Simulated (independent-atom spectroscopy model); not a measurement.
Model calculation of the specular X-ray reflectivity by Parratt recursion with Névot-Croce roughness and Henke factors; no beam divergence or background; θ is the grazing angle of incidence, not 2θ. Photon energy 8047.8 eV (λ = 1.5406 Å).

Q: A film of La lies on SrTiO₃ (density 5.12 g/cm³, roughness 0.4 nm). What thickness, density and surface roughness give this curve?

```csv
θ (°),log₁₀ R
0.08,-0.04
0.11,-0.06
0.14,-0.08
0.17,-0.10
0.2,-0.13
0.23,-0.17
0.26,-0.23
0.29,-0.35
0.32,-0.61
0.35,-0.93
0.38,-1.16
0.41,-1.41
0.44,-1.52
0.47,-1.71
0.5,-1.88
0.53,-1.93
0.56,-2.08
0.59,-2.25
0.62,-2.27
0.65,-2.35
0.68,-2.53
0.71,-2.58
0.74,-2.58
0.77,-2.73
0.8,-2.86
0.83,-2.83
0.86,-2.88
0.89,-3.04
0.92,-3.09
0.95,-3.06
0.98,-3.15
1.01,-3.30
1.04,-3.29
1.07,-3.27
1.1,-3.39
1.13,-3.51
1.16,-3.46
1.19,-3.47
1.22,-3.61
1.25,-3.68
```

A: The curve was made with thickness 37.8 nm, density 5.6 g/cm³ and roughness 0.13 nm. In a fit the fringe spacing fixes the thickness, the fringe contrast, and the critical angle where the film's is the higher one, the density, and the decay at high angle the roughness. Three successive clear minima on this grid, from 0.92° to 1.13°, give λ/(2Δsin θ) ≈ 42 nm without a refraction correction.
